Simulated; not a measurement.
**Zone-centre modes in K2LiAsF6**

The calculation used DFT PBE, scalar-relativistic, plane waves, PAW. Settings: plane waves to 420 eV, k-mesh 6×6×6 (Γ-centred), Gaussian smearing 0.05 eV. No spin polarisation.

The undisturbed cell (relaxed at this level; it needn't be the usual structure):

```
K Li As F
1.0
     0.00000    4.17319    4.17319
     4.17319    0.00000    4.17319
     4.17319    4.17319    0.00000
K Li As F
2 1 1 6
Cartesian
  6.2598 6.2598 6.2598
  2.0866 2.0866 2.0866
  4.1732 4.1732 4.1732
  0.0000 0.0000 0.0000
  2.0731 4.1732 4.1732
  4.1732 4.1732 2.0731
  6.2733 4.1732 4.1732
  4.1732 2.0731 4.1732
  4.1732 6.2733 4.1732
  4.1732 4.1732 6.2733
```

Harmonic modes by finite displacements of 0.02 Å, without the LO–TO term.

(1) At this geometry, is the structure stable against these modes?

(2) List the wavenumbers in cm⁻¹.

## Answers

(1) Yes: no mode is imaginary beyond 10 cm⁻¹, and only the three translations lie near zero.

(2) 0, 0, 0, 30, 30, 30, 59, 59, 59, 110, 110, 110, 110, 110, 110, 138, 138, 138, 210, 210, 210, 219, 219, 219, 288, 288, 345, 345, 345, 470.

Cost: 1 run of about 2.8 core-minutes, on Arm Neoverse V1 (shared hosts).